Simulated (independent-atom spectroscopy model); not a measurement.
# MgCdC₂O₆: electron backscattering and penetration

Material: MgCdC₂O₆, density 4.138 g/cm³ (from a cell in the Crystallography Open Database). Monte Carlo simulation with 6000 electron tracks, free-atom Dirac elastic cross sections and the Joy-Luo stopping power; no straggling, secondaries or channelling.

Beam tilt 70° from the normal.

| beam (keV) | backscatter coefficient | mean exit energy / beam energy | depth holding 99 % of tracks (nm) | median deposition depth (nm) | radius holding 90 % of exits (nm) |
| --- | --- | --- | --- | --- | --- |
| 3 | 0.49 | 0.74 | 79 | 17 | 58 |
| 5 | 0.49 | 0.74 | 180 | 41 | 130 |
| 15 | 0.53 | 0.79 | 1100 | 280 | 770 |

Run: 0.42 s of CPU time on 1 thread of Intel(R) Xeon(R) Processor @ 2.60GHz (shared host), peak memory 0.87 GiB.
